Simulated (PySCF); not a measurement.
# What different calculations give for C3H3FO2 (SMILES FC1=COCO1)

**Molecular properties.** Dipole moment: 1.02 D (M06-2X/def2-TZVP, PySCF) [1]. Dipole moment: 0.87 D (PBE/def2-TZVP, PySCF) [1]. Highest occupied level: -7.24 eV (M06-2X/def2-TZVP, PySCF) [1]. Highest occupied level: -4.56 eV (PBE/def2-TZVP, PySCF) [1]. Mean static polarisability: 39.5 bohr³ (M06-2X/def2-TZVP, PySCF) [1]. Mean static polarisability: 41.4 bohr³ (PBE/def2-TZVP, PySCF) [1]. Orbital gap: 9.30 eV (M06-2X/def2-TZVP, PySCF) [1]. Orbital gap: 4.66 eV (PBE/def2-TZVP, PySCF) [1].

[1] gas phase, geometry B3LYP-D3(BJ)/def2-SVP with a planar ring, which is not an energy minimum.

Each value carries the errors of the level beside it; levels differ from row to row.
